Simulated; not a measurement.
According to DFT-PBE with PAW potentials, Li3Sb in the cubic phase (Fm-3m; Li on 4b, Li on 8c, Sb on 4a) relaxes to a = 6.550 Å. Li on 4b has 6 nearest neighbours from 3.27 Å (octahedral); Li on 8c has 4 nearest neighbours from 2.84 Å (tetrahedral). Against the elements it lies at -0.64 eV/atom, with no fitted shifts.

The Kohn–Sham gap is 0.71 eV (indirect). The valence maximum lies on the K–Γ line, 81 % of the way from K and the conduction minimum at X (3 equivalent valleys). The electron mass is 0.28, 0.28, 0.79 mₑ (principal values). The hole mass is 0.13, 0.36, 3.1 mₑ (principal values).

An equation-of-state fit gives a bulk modulus of 324 kbar.

The first step of the workflow began from a Materials Project structure, measured or hypothetical; the Crystallography Open Database files this formula in space group No. 225, but the cells were not matched. Whether it is the stable phase at ambient conditions was not checked. The PBE relaxation kept the symmetry of its start; its stability against distortions is not shown here. The references are the lowest solids computed at this level, not always the standard phases. Scalar-relativistic: spin–orbit coupling is off unless named, which matters more the heavier the elements.

Potentials: the later of the program's two PAW sets.
